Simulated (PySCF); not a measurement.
A molecule has these computed properties:

| Quantity | Result |
|---|---|
| highest occupied level (r2SCAN/def2-TZVPD, PySCF; gas phase, geometry B3LYP-D3(BJ)/def2-TZVPD) | -5.26 eV |
| dipole moment (PBE/def2-TZVPD, PySCF; gas phase, geometry B3LYP-D3(BJ)/def2-TZVPD) | 7.81 D |
| mean static polarisability (CAM-B3LYP/def2-TZVPD, PySCF; gas phase, geometry B3LYP-D3(BJ)/def2-TZVPD) | 12.9 bohr³ |
| mean static polarisability (PBE/def2-TZVPD, PySCF; gas phase, geometry B3LYP-D3(BJ)/def2-TZVPD) | 17.6 bohr³ |
| highest occupied level (PBE/def2-TZVPD, PySCF; gas phase, geometry B3LYP-D3(BJ)/def2-TZVPD) | -5.08 eV |
| mean static polarisability (B3LYP/def2-TZVPD, PySCF; gas phase, geometry B3LYP-D3(BJ)/def2-TZVPD) | 14.1 bohr³ |
| orbital gap (PBE/def2-TZVPD, PySCF; gas phase, geometry B3LYP-D3(BJ)/def2-TZVPD) | 3.07 eV |
| highest occupied level (B3LYP/def2-TZVPD, PySCF; gas phase, geometry B3LYP-D3(BJ)/def2-TZVPD) | -6.60 eV |
| dipole moment (r2SCAN/def2-TZVPD, PySCF; gas phase, geometry B3LYP-D3(BJ)/def2-TZVPD) | 8.06 D |

Question: To which candidate do these values belong?
A) CF2I⁺ (SMILES F[C](F)I, charge +1)
B) HNaO (SMILES [OH][Na])
C) C2H2F (SMILES [CH]=CF, multiplicity 2)
D) FNa (SMILES [F][Na])

Answer: D, FNa (SMILES [F][Na]). The others differ: C2H2F (SMILES [CH]=CF, multiplicity 2) has dipole moment 0.87 D (PBE/def2-TZVPD, PySCF; gas phase, geometry B3LYP-D3(BJ)/def2-TZVP) and mean static polarisability 26.7 bohr³ (CAM-B3LYP/def2-TZVPD, PySCF; gas phase, geometry B3LYP-D3(BJ)/def2-TZVP); CF2I⁺ (SMILES F[C](F)I, charge +1) has mean static polarisability 40.9 bohr³ (CAM-B3LYP/def2-TZVPD, PySCF; gas phase, geometry B3LYP-D3(BJ)/def2-SVP) and highest occupied level -13.49 eV (PBE/def2-TZVPD, PySCF; gas phase, geometry PBE0-D3(BJ)/def2-SVP); HNaO (SMILES [OH][Na]) has mean static polarisability 22.2 bohr³ (B3LYP/def2-TZVPD, PySCF; gas phase, geometry ωB97X-D3(BJ)/def2-TZVPD) and orbital gap 2.00 eV (PBE/def2-TZVPD, PySCF; gas phase, geometry ωB97X-D3(BJ)/def2-TZVPD).
